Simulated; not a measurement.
Consider the following.

Starting cell, a slab of three MoS$_{2}$ layers with vacuum between its periodic images (space group P-6m2):

```
MoS2
1.0
    3.12150     0.00000     0.00000
   -1.56075     2.70330     0.00000
    0.00000     0.00000    27.64768
Mo S
3 6
Direct
  0.33333   0.66667   0.00000
  0.66667   0.33333   0.78171
  0.66667   0.33333   0.21829
  0.66667   0.33333   0.05622
  0.66667   0.33333   0.94378
  0.33333   0.66667   0.83795
  0.33333   0.66667   0.16205
  0.33333   0.66667   0.27442
  0.33333   0.66667   0.72558
```

The atoms are displaced by Q × the pattern below (from a DFPT mode at Γ, largest move 1; Q in Å), at fixed cell. It is one choice among 2 degenerate patterns.

| atom | x | y | z |
|---|---|---|---|
| Mo1 | 0.000 | -0.667 | 0.000 |
| Mo2 | 0.000 | 0.049 | 0.000 |
| Mo3 | 0.000 | 0.049 | 0.000 |
| S4 | 0.000 | 1.000 | 0.000 |
| S5 | 0.000 | 1.000 | 0.000 |
| S6 | 0.000 | -0.075 | 0.000 |
| S7 | 0.000 | -0.075 | 0.000 |
| S8 | 0.000 | -0.076 | 0.000 |
| S9 | 0.000 | -0.076 | 0.000 |

All values below come from LDA (plane waves to 420 eV, PAW, scalar-relativistic). k mesh 12×12×2 (Γ-centred), Fermi-Dirac smearing 0.05 eV. Energies are smeared free energies. MoS2 is run without spin polarisation. MoS2 was relaxed with its symmetry unable to fall. This structure comes from the Materials Project and is a three-layer film, not bulk MoS2; whether this stacking has been observed is unchecked. The zero of ΔE is the undisplaced structure.

The scan covers Q from -0.100 to 0.100 Å in 13 points.

Task: Is this a single well or a double well?

Result: A single well with its minimum at or next to zero displacement.

Task: Which space group does the distorted structure have?

Result: Amm2 (No. 38), lowered from P-6m2.

Task: Is the energy the same for displacements of ±0.100 Å, and if not, which side lies higher?

Result: Not even: the negative side lies higher at ±0.100 Å.

Task: What is the energy change at Q = 0.100 Å?

Result: 289 meV/cell.

Task: What harmonic wavenumber does the curvature at Q = 0 give?

Result: 389 cm⁻¹.

(For displaced atoms, the force is minus the slope of the energy, and its curvature is a force constant, which sets phonon frequencies.)
